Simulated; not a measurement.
## Run, Sb2Os

input.yaml

```yaml
crystal:
  lattice:
    - [0.0, 3.58107404, 0.0]
    - [3.56285018, 0.0, 0.0]
    - [1.78142509, 1.79053752, -4.37212309]
  atoms:
    - { symbol: Sb, position: [0.339, 0.339, 0.322] }
    - { symbol: Sb, position: [0.661, 0.661, 0.678] }
    - { symbol: Os, position: [0.0, 0.0, 0.0] }
  symmetry: { tolerance: 0.0003 }
kpoints:
  mp_grid: { grid: [10, 10, 10], shift: [0, 0, 0] }
  band_path:
    path:
      - [0.0, 0.0, 0.0]
      - [0.0, 0.0, -0.5]
      - [0.0, 0.41699192, -0.29150404]
      - [0.0, 0.58300808, 0.29150404]
      - [0.0, 0.0, 0.0]
      - [0.58385942, 0.0, 0.29192971]
      - [0.41614058, 0.0, -0.29192971]
      - [0.0, 0.0, -0.5]
      - [0.0, 0.0, 0.0]
      - [0.0, 0.5, 0.0]
      - [0.5, 0.5, 0.25]
    npoints: 6
magnetization:
  spin_polarized: false
scf:
  occupations: { method: fermi_dirac }
  lower_state_search: "off"
  max_iter: 200
hamiltonian:
  pseudopotentials: { kind: paw }
  xc: r2scan
basis:
  ecutwfc: 500
  fft_grid_basis: typed
output:
  forces: true
  stress: true
  eigenvalues: true
  bader: true
  populations: true
  elf: true
  write_potential: true
  volumetric_format: npy
  dos:
    e_range: [-12, 8]
    de: 0.05
    projected: { site_lists: { Os: [Os], Sb: [Sb] } }
checkpoint:
  read: saved_state
```

The run starts from an earlier solution of this cell. 

Excerpt of what it printed:

```
Free energy (F): -24392.6948 eV
Harris-Foulkes:  -24392.6948 eV  (|F-HF|=1.32e-8)
Internal energy: -24392.6458 eV  (E = F + TS)
E sigma→0 (E₀):  -24392.6703 eV
Entropy (-TS):   -0.0489 eV (-16.312 meV/atom)
Fermi energy:    18.8970 eV
--- Per-component energies (eV) ---
  E_band       = -297.9090
  E_kinetic    = 992.4190
  E_local      = -3368.8668  (includes V_loc(G=0)·N_el)
  E_nonlocal   = 726.8076
  E_hartree    = 1539.5106
  E_xc         = -511.9015
  E_vxc        = -526.2014  (∫ρ·V_xc dr)
  E_paw        = -18245.3436  (= ΣΔE_a)
  E_vpaw       = -1233.8549  (= ΣTr[D̂ρ^β])
  E_aug_tail   = -0.0001  (compensation charges beyond the density's cutoff)
  E_vtau       = 32.7627  (kinetic-family band-sum trace: ∫τ·v_τ [+ j·A + Jᵃ·Aᵃ] dr)
  E_ewald      = -5525.8981
  E_core_change = 0.6271  (= ΣΔE_core)
  E_smearing   = -0.0489  (= −TS)
--- Forces (eV/Å), atoms counted from 1 ---
  atom   1  Sb     0.0000     0.0000     0.7921
  atom   2  Sb     0.0000     0.0000    -0.7921
  atom   3  Os     0.0000     0.0000     0.0000
--- Stress (GPa, compression-positive) ---
       18.7679       0.0000       0.0000
        0.0000      19.2340       0.0000
        0.0000       0.0000      13.6614
  P = ⅓ Tr σ = 17.2211 GPa (172.211 kbar)
```

Total energies depend on the potentials used, so only differences within one code and one set of settings carry meaning.

Origin: a known structure type with other elements, at an estimated volume, so it need not be a known compound. Caveats: atoms or cell far from equilibrium.

Run time: the run behind this (3 atoms in its input) took 68 s (wall time) on one thread (processor not recorded). The program was a development build.
